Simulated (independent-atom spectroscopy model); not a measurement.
**Microprobe k-ratios of Cs₂KBiCl₆**

Material: Cs₂KBiCl₆, density 3.178 g/cm³ (from a DFT-relaxed cell). k-ratios are calculated against notional pure-element standards by Monte Carlo with 8000 tracks; absorption is included, secondary fluorescence is not, and H to Be give no line.

Input settings:

```yaml
task: "epma"
elements: ["Cs", "K", "Bi", "Cl"]
counts: [2, 1, 1, 6]
density: 3.178   # g/cm^3
beam_energy: 10.0   # keV
take_off_angle: 40   # deg
```

Beam 10 keV at normal incidence, take-off angle 40°.

```
 line  mass share (%)  k-ratio  k / mass fraction  escaping fraction  mean depth (nm)
Cs Lα            36.6    0.321               0.88               0.93              210
 K Kα             5.4   0.0587               1.09               0.88              240
Bi Mα            28.8    0.238               0.83               0.90              270
Cl Kα            29.3    0.321               1.10               0.88              260
```

Run: 0.48 s of CPU time on 1 thread of Intel(R) Xeon(R) Processor @ 2.60GHz (shared host), peak memory 0.87 GiB. The time includes the standards where they had not yet been cached.
